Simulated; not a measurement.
**Notes on ScCuO2**

```yaml
crystal:
  lattice:
    - [3.22918, 0.00000, 0.00000]
    - [-1.61459, 2.79655, 0.00000]
    - [0.00000, 0.00000, 11.44041]
  atoms:
    - { symbol: Cu, position: [0.33330, 0.66670, 0.25000] }
    - { symbol: Cu, position: [0.66660, 0.33330, 0.75000] }
    - { symbol: Sc, position: [0.00000, 0.00000, 0.00000] }
    - { symbol: Sc, position: [0.00000, 0.00000, 0.50000] }
    - { symbol: O, position: [0.33330, 0.66670, 0.08955] }
    - { symbol: O, position: [0.66660, 0.33330, 0.58955] }
    - { symbol: O, position: [0.33330, 0.66670, 0.41045] }
    - { symbol: O, position: [0.66670, 0.33340, 0.91045] }
```

Level: r2SCAN, collinear spin; 500 eV; 8×8×2 Γ-centred mesh; fermi-dirac occupations (width 0.1288 eV); the program, fixed geometry.

The state carries no moments; the state need not be the lowest.

(1) Give the Bader charges.

(2) Are the atoms at rest?

(3) What do density and ELF say about some of the short contacts?

(4) Is there a gap, and of what kind?

(5) Which orbitals make up the band edges?

Origin: a database entry at a rescaled volume. Caveats: the input typed no starting moments.

Answers

(1) Bader charges in e: Sc +2.10, Cu +0.58, O -1.34. In the mean Sc gives up most and O takes most.

(2) Nearly at rest: the largest force is 0.030 eV/Å.

(3) Cu–O at 1.84 Å: least valence density 0.83 e/Å³ and ELF 0.23 there. Sc–O at 2.13 Å: least valence density 0.47 e/Å³ and ELF 0.14 there. These are pseudo-fields; inside the PAW spheres they differ from the all-electron ones.

(4) The gap is 2.57 eV, direct at the points sampled.

(5) Within 0.7 eV of the edges, the states project mainly on Cu d (72 %) and O p (16 %) below the gap and on Sc d (51 %) and Cu s (15 %) above it.

Run time: the run behind this (8 atoms in its input) took 2.3 min (wall time) on one thread (processor not recorded). The program was a development build.
